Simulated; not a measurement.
AlCrB (Cmcm), relaxed and computed with several functionals (plane waves, PAW).

| functional | a (Å) | c (Å) | V (Å³/atom) | ΔH_f (eV/atom) |
|---|---|---|---|---|
| PBE | 3.002 | 2.967 | 10.31 | -0.38 |
| PBEsol | ___ | ___ | ___ | ___ |
| r²SCAN | 2.985 | 2.948 | 10.12 | -0.33 |

Question: Complete the blanks.

Answer: 
- PBEsol, a (Å): 2.967
- PBEsol, c (Å): 2.946
- PBEsol, V (Å³/atom): 10.07
- PBEsol, ΔH_f (eV/atom): -0.41

Typed or built starts, not in the databases checked: AlCrB, Cmcm (Al on 4c, B on 4c, Cr on 4c). Began spin-polarised and lost the moments: AlCrB, Cmcm (Al on 4c, B on 4c, Cr on 4c) with PBE; AlCrB, Cmcm (Al on 4c, B on 4c, Cr on 4c) with PBEsol; AlCrB, Cmcm (Al on 4c, B on 4c, Cr on 4c) with r²SCAN. All cells were relaxed under the symmetry of their starts (and spin orders); stability against distortions was not tested throughout.

Potentials: the earlier of the program's two PAW sets. The files were generated under PBE; for other functionals the program regenerates the frozen cores, and for LDA and PBEsol the local potential too.

The program is a plane-wave DFT code.

Formation energies count from the lowest solids of the elements computed at the same level, not from gases.
